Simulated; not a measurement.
**SnBr4Cl: balancing the decomposition**

The calculation used DFT PBE, scalar-relativistic, plane waves, PAW. All cells share a 420 eV cutoff and Γ-centred k meshes spaced at most about 0.3 Å⁻¹ (about 0.25 or finer for metals, 2π included). No spin polarisation.

Formation energies are uncorrected and refer to the elements' standard structures at the same level (Cl₂ as a molecule). The references include grey tin and crystalline Br.

Temperature and zero-point effects are left out. No dispersion correction is applied, so the spacing and binding between layers, chains or molecules are poorly described (SnBr4Cl P4/mmm, SnBr4 P2_1/c, SnCl4 P2_1/c). In SnBr4Cl P4/mmm an odd number of electrons in the primitive cell allows no gap without spin; a larger cell or a magnetic state could open one. The reference form of Br is held partly by dispersion forces, which this level lacks.

A trial structure of SnBr4Cl (reached from: RbAlF4 type (P4/mmm); relaxed: space group P4/mmm (No. 123), a = 5.498 Å, c = 8.461 Å) has a formation energy of -0.150 eV/atom. At its composition the lowest mixture among the elements and 7 reference phases computed alike (others may be missing) consists of these:

| phase | source | ΔE_f (eV/atom) |
| --- | --- | --- |
| Br2 (solid) | element | 0.000 |
| SnBr4 (P2_1/c) | Materials Project | -0.688 |
| SnCl4 (P2_1/c) | Materials Project | -0.986 |

**Question.** Write the balanced decomposition and find its energy per atom, per formula unit and per mole of formula units.

**Answer.** Balancing Sn, Br and Cl gives 4 SnBr4Cl → 2 Br2 + 3 SnBr4 + SnCl4. The left side holds 24 atoms, and the products take 4/24 (Br2), 15/24 (SnBr4) and 5/24 (SnCl4) of them. The mixture therefore lies at 4/24 × (0.000) + 15/24 × (-0.688) + 5/24 × (-0.986) = -0.635 eV/atom. The reaction energy is -0.635 − (-0.150) = -0.485 eV/atom. Times 6 atoms that is -2.910 eV per SnBr4Cl, and times 96.485 it is -281 kJ per mole of SnBr4Cl. Decomposition is downhill, so the trial structure is unstable against this mixture.
